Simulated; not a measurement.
# Is this NiPt2 stable against decomposition?

Theory: DFT PBE, scalar-relativistic, plane waves, PAW. All cells share a 420 eV cutoff and Γ-centred k meshes spaced at most about 0.3 Å⁻¹ (about 0.25 or finer for metals, 2π included). Spin is collinear.

Energies over the elements count from the elements' standard structures at the same level, with no fitted energy shifts.

These are static total energies at zero pressure. The k mesh leaves some 4 meV/atom of noise in the energy of each metallic cell. Spin–orbit coupling, which can matter for Pt, is left out. Another magnetic order may lie lower.

The competitors are the elements and 3 reference phases of this chemical system (from databases or known types: Ni3Pt, NiPt, NiPt3), relaxed at the same level; other known phases may be missing.

The candidate was reached from: Ni and Pt ordered on fcc sites.

Space group P-3m1 (No. 164). a = 2.748 Å, b = 2.748 Å, c = 6.576 Å, α = 90.00°, β = 90.00°, γ = 120.00°
```csv
atom,site,symmetry,x,y,z
Ni,1a,-3m.,0.0000,0.0000,0.0000
Pt,2d,3m.,0.6667,0.3333,0.3161
```

Problem. Into what would it decompose?

Solution. Its formation energy is -0.047 eV/atom. The lowest competing mixture at this composition is this:

| phase | space group | source | share of atoms | ΔE_f (eV/atom) |
| --- | --- | --- | --- | --- |
| NiPt | P4/mmm (No. 123) | Materials Project | 0.3333 | -0.093 |
| NiPt3 | Pm-3m (No. 221) | Materials Project | 0.6667 | -0.063 |

The mixture lies at -0.073 eV/atom, and the candidate lies 26 meV/atom above it. The candidate matches no cell in the subsets of the Crystallography Open Database and the Materials Project at hand. Such a margin is small enough for a metastable phase. Whether it is a true minimum wasn't tested by phonons. It carries parallel moments up to 0.9 μB.
